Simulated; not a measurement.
## AcP (WC-type structure)

Computed with an electronic-structure code (plane waves, PAW, 600 eV cutoff): PBE, scalar-relativistic, no spin polarisation, Γ-centred 10×10×10 mesh, 0.05 eV Gaussian smearing; PAW files: the program's generated set soft_2.

```cif
data_structure
_symmetry_space_group_name_H-M 'P 1'
_symmetry_Int_Tables_number 1
_cell_length_a 4.2796
_cell_length_b 4.2796
_cell_length_c 3.9116
_cell_angle_alpha 90.000
_cell_angle_beta 90.000
_cell_angle_gamma 120.000
_cell_volume 62.04
loop_
_atom_site_label
_atom_site_type_symbol
_atom_site_fract_x
_atom_site_fract_y
_atom_site_fract_z
_atom_site_occupancy
Ac1 Ac 0.00000 0.00000 0.00000 1
P1 P 0.66667 0.33333 0.50000 1
```

The structure was built from a prototype; whether the compound forms in it isn't claimed.

Cell and atoms are those of this level's equilibrium.

Path: Γ–M–K–Γ–A–L–H–A | L–M | H–K, with Γ = (0.000, 0.000, 0.000), M = (0.500, 0.000, 0.000), K = (0.333, 0.333, 0.000), A = (0.000, 0.000, 0.500), L = (0.500, 0.000, 0.500), H = (0.333, 0.333, 0.500) in reciprocal vectors of the calculation's cell.

**Question.** Is it a metal or an insulator, and if it has a gap, where are the band edges on this path?

**Answer.** A semimetal or zero-gap crystal: the filled and empty bands only touch or barely overlap.

Bands as a text map, energy in eV from the Fermi level (dashes), each leg drawn with the same width:
```
  3.71 |****   ****      *****           ********  * *    **    ***     *  
  3.43 | * *  *  ***   **   * *   *  **  *       *  *  **           *** *  
  3.14 |  *       **** *   *       * *  *         *  *  *   *  *   *     * 
  2.86 |     *     * **        *   *****              ****   *         * **
  2.57 |  ***       *     **    ***    *                      *         *  
  2.29 |             *****      **    *                *                 **
  2.00 |                    *  * *****     ********     *****      ***     
  1.71 | *           **       *      *    *        *    *    *        *****
  1.43 |*              *     *  *     *  *          *         *            
  1.14 |            *   *              **            * *                   
  0.86 |           *           *                      *        *           
  0.57 |          *      *    *                                 *          
  0.29 |*  ***  **        *  *                                             
  0.00 |-**---**-----------**---------------------*--------------***-------
 -0.29 |*  *   *          *  *                  ** *              * *      
 -0.57 |    *** **       *    *                *    **          **   *     
 -0.86 |   * **************      *****        *       ****     * **       *
 -1.14 |***        **   *  ******     **     *          *    ****     *  * 
 -1.43 | *           ***    *          ***  *          *    **         ****
 -1.71 |  *                              ***          *   ***        ****  
 -2.00 |                   *    *           *  *****               **      
 -2.29 |   *              *                 ***     **                 **  
 -2.57 |    *            *       *       ***  *     **    ***         *  * 
 -2.86 |     **   *******               *      **  *  *      ****   **    *
 -3.14 |       ***                *    *         **              ***       
 -3.43 |                              *                *                   
 -3.71 |                           ***                  **                 
 -4.00 |                                                                   
        Γ      M      K      Γ      A      L      H      AL       MH      K
```

Formal charges Ac³⁺, P³⁻ balance and leave closed shells on every ion, yet the run finds no gap: the anions' valence bands overlap the cations' empty bands. Semilocal functionals make gaps too small, by up to about 1 eV in such compounds, so the real crystal may have a narrow gap or be a semimetal.

These numbers lack spin–orbit coupling.

Cost: the PBE single point behind this (2 atoms in its input) took 1.7 min of wall time on 2 threads (processor not recorded). The program was a development build.
